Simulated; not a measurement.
MgS (rock salt)

```xyz
2
Lattice="0.0000 2.5646 2.5646 2.5646 0.0000 2.5646 2.5646 2.5646 0.0000" Properties=species:S:1:pos:R:3 pbc="T T T"
Mg     2.5646     2.5646     2.5646
S      0.0000     0.0000     0.0000
```

The slice is a {100} plane (indices of the conventional cell) through the point (0.500, 0.500, 0.500) (fractional), spanned by u = [100] and v = [0 1 -1] in vectors of this cell: u (3.63 Å) and v (3.63 Å, at 90° to u). It covers one period; positions are fractions (u, v).

The numbers are results of LDA (plane waves to 420 eV, PAW, scalar-relativistic), not measurements. k mesh 11×11×11. Near the nuclei the fields are pseudised (PAW); where an atom keeps semicore shells as valence, they peak there. MgS was relaxed with its symmetry unable to fall. The relaxation of MgS began in Pnma and ended in this group.

Q: Predict the map of the electrostatic potential energy of an electron, from the cell's mean on the slice.

A: 
```
|xxxxxxxx1468999998641xxxxxxx|
|xxxxxxxx1468999998641xxxxxxx|
|xxxxxxxx2568899988652xxxxxxx|
|xxxxxxx035678888876530xxxxxx|
|xxxxxx02456666666665420xxxxx|
|xxxxx0234544322234454320xxxx|
|xxxx0234432xxxxxxx2344320xxx|
|0112344430xxxxxxxxx034443211|
|444555530xxxxxxxxxxx03555544|
|66666642xxxxxxxxxxxxx2466666|
|8888764xxxxxxxxxxxxxxx467888|
|9998863xxxxxxxxxxxxxxx368899|
|9999863xxxxxxxxxxxxxxx368999|
|9999862xxxxxxxxxxxxxxx268999|
|9999863xxxxxxxxxxxxxxx368999|
|9998863xxxxxxxxxxxxxxx368899|
|8888764xxxxxxxxxxxxxxx467888|
|66666642xxxxxxxxxxxxx2466666|
|444555530xxxxxxxxxxx03555544|
|0112344430xxxxxxxxx034443211|
|xxxx0234432xxxxxxx2344320xxx|
|xxxxx0234544322234454320xxxx|
|xxxxxx02456666666665420xxxxx|
|xxxxxxx035678888876530xxxxxx|
|xxxxxxxx2568899988652xxxxxxx|
|xxxxxxxx1468999998641xxxxxxx|
|xxxxxxxx1468999998641xxxxxxx|
|xxxxxxxx0468999998640xxxxxxx|
```
Scale: ten equal steps from -0.15 (start of '0') to 7.58 (end of '9'), in the order '0123456789'. Values: electrostatic potential energy of an electron, from the cell's mean, in eV. The map has 28 points along u (one character each, u = 0 at the left) and 28 along v (v = 0 in the bottom row). Points within 1 Å of a nucleus are blanked (x), as the pseudised field means little there. The zero, the cell's mean, hangs on the PAW cores.
